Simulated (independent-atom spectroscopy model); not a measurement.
Model calculation of the specular X-ray reflectivity by Parratt recursion with Névot-Croce roughness and Henke factors; no beam divergence or background; θ is the grazing angle of incidence, not 2θ. Photon energy 6930.3 eV (λ = 1.7890 Å).

Question: A film of MgF₂ lies on Al₂O₃ (density 3.95 g/cm³, roughness 0.97 nm). What thickness, density and surface roughness give this curve?

(θ (°), log₁₀ R): (0.100, 0.00), (0.150, -0.01), (0.200, -0.01), (0.250, -0.02), (0.300, -0.04), (0.350, -2.38), (0.400, -1.40), (0.450, -1.48), (0.500, -1.75), (0.550, -2.18), (0.600, -2.72), (0.650, -2.96), (0.700, -2.81), (0.750, -2.74), (0.800, -2.80), (0.850, -2.98), (0.900, -3.27), (0.950, -3.59), (1.000, -3.73), (1.050, -3.68), (1.100, -3.62), (1.150, -3.65), (1.200, -3.77), (1.250, -3.96), (1.300, -4.18), (1.350, -4.32), (1.400, -4.34), (1.450, -4.32), (1.500, -4.34), (1.550, -4.42), (1.600, -4.55), (1.650, -4.70), (1.700, -4.83), (1.750, -4.90), (1.800, -4.93), (1.850, -4.96), (1.900, -5.02), (1.950, -5.11), (2.000, -5.22), (2.050, -5.33), (2.100, -5.41), (2.150, -5.47), (2.200, -5.52), (2.250, -5.58), (2.300, -5.66), (2.350, -5.75), (2.400, -5.84), (2.450, -5.92), (2.500, -5.99), (2.550, -6.06), (2.600, -6.13), (2.650, -6.20), (2.700, -6.28), (2.750, -6.36), (2.800, -6.44), (2.850, -6.52), (2.900, -6.59), (2.950, -6.67), (3.000, -6.74), (3.050, -6.82)

Answer: The curve was made with thickness 13.6 nm, density 2.94 g/cm³ and roughness 0.5 nm. In a fit the fringe spacing fixes the thickness, the fringe contrast the density (the film is lighter than the substrate, whose critical angle can dominate), and the decay at high angle the roughness. Three successive clear minima on this grid, from 0.35° to 1°, give λ/(2Δsin θ) ≈ 16 nm without a refraction correction.
